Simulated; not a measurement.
Ta₂CF₂:
```
CELL_PARAMETERS angstrom
      3.19339     0.00000     0.00000
     -1.59670     2.76556     0.00000
      0.00000     0.00000    36.00000
ATOMIC_POSITIONS crystal
  F  0.33333 0.66667 0.43197
  Ta 0.66667 0.33333 0.47010
  C  0.00000 0.00000 0.50000
  Ta 0.33333 0.66667 0.52990
  F  0.66667 0.33333 0.56803
```
The layer is periodic in x and y and isolated along z.

In-plane strain on the r²SCAN+D4-relaxed layer, atoms relaxed; r²SCAN+D4 (plane waves, PAW). Strained cells keep their symmetry and size, so buckling under compression is not allowed; words on stability below refer to the unstrained layer.

```tsv
strain x / y (%)	ΔE (meV/atom)	tension xx (N/m)	tension yy (N/m)	thickness (Å)	work function (eV)
-4 / -4	44.5	-10.89	-10.89	5.12	3.68
-2 / -2	10.9	-5.06	-5.06	5.01	3.66
-1 / 0	0.9	-1.68	-0.79	4.92	3.68
0 / 0	0.0	0.01	0.01	4.90	3.68
1 / 0	0.8	1.43	0.76	4.87	3.68
2 / 2	8.7	3.67	3.67	4.79	3.68
4 / 4	27.8	4.63	4.63	4.66	3.67
```

Space group P-3m1 (M2XT2 MXene (fcc sites)-type). The layer was typed in or built on a layer type; whether it exists free-standing was not checked. Symmetry was held in the r²SCAN+D4 relaxation; whether a distortion lowers the energy is not shown. No spin polarisation was allowed. Scalar-relativistic: spin–orbit coupling is off unless named, which matters more the heavier the elements.

Potentials: the later of the program's two PAW sets.
